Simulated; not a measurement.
SiC:
```yaml
crystal:
  lattice:
    - [2.61947, 0.00000, 0.00000]
    - [0.00000, 2.61947, 0.00000]
    - [0.00000, 0.00000, 2.61947]
  atoms:
    - { symbol: Si, position: [0.00000, 0.00000, 0.00000] }
    - { symbol: C, position: [0.50000, 0.50000, 0.50000] }
```

Relaxed with PBEsol. Special points in fractions of this cell's reciprocal vectors: Γ (0.000, 0.000, 0.000); X (0.000, 0.500, 0.000); M (0.500, 0.500, 0.000); R (0.500, 0.500, 0.500).

List the band energies nearest the Fermi level at these points for the unnamed program at the PBEsol level (PAW).

In eV from the Fermi level; about four levels below and three above (degenerate sets whole), none deeper than 8.9 eV; … stands for higher levels left out; points with the same levels are listed once.

```csv
k,below,above
Γ,-1.16 -1.16 -1.16,1.84 4.85 4.85
X,–,0.88 0.88 5.26
M,-8.17 -8.17 -5.52,2.46 8.93 8.93
R,-4.57 -4.57 -4.57 -1.63 -1.63 -1.63,…
```

Space group Pm-3m (CsCl type). The cell is a constructed one: a structure type filled with these elements; neither database checked (COD, Materials Project) lists it. It is not the phase usual at ambient conditions (space group No. 186, 216). The PBEsol relaxation kept the symmetry of its start. At this level the phase is dynamically unstable (imaginary phonons).

Potentials: the earlier of the program's two PAW sets. The files were generated under PBE; for other functionals the program regenerates the frozen cores, and for LDA and PBEsol the local potential too.
